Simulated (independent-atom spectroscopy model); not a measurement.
X-ray reflectivity of Al / MgO

Model calculation of the specular X-ray reflectivity by Parratt recursion with Névot-Croce roughness and Henke factors; no beam divergence or background; θ is the grazing angle of incidence, not 2θ. Photon energy 17479.3 eV; layers from the top.

```tsv
layer	density (g/cm³)	thickness (nm)	roughness of its top (nm)
Al	2.46	25.1	0.2
MgO	3.58	substrate	0.77
```

```
θ (°)  log₁₀ R
 0.07     0.00
 0.09    -0.01
 0.11    -0.03
 0.13    -0.45
 0.15    -1.70
 0.17    -1.97
 0.19    -1.71
 0.21    -2.23
 0.23    -3.10
 0.25    -2.46
 0.27    -2.51
 0.29    -3.12
 0.31    -3.36
 0.33    -2.96
 0.35    -3.08
 0.37    -3.66
 0.39    -3.67
 0.41    -3.38
 0.43    -3.52
 0.45    -4.02
 0.47    -3.96
 0.49    -3.74
 0.51    -3.88
 0.53    -4.28
 0.55    -4.22
 0.57    -4.05
 0.59    -4.19
 0.61    -4.50
 0.63    -4.46
 0.65    -4.33
 0.67    -4.45
 0.69    -4.70
 0.71    -4.68
 0.73    -4.59
 0.75    -4.69
 0.77    -4.87
 0.79    -4.87
 0.81    -4.82
 0.83    -4.90
 0.85    -5.04
 0.87    -5.06
 0.89    -5.03
 0.91    -5.09
 0.93    -5.20
 0.95    -5.23
 0.97    -5.22
 0.99    -5.27
 1.01    -5.36
 1.03    -5.39
 1.05    -5.39
```

The reflectivity stays below one half from 0.13° on. Away from its ends the grid shows 10 minima deeper than 0.02 in log₁₀ R, and log₁₀ R is -5.4 at 1.05°.
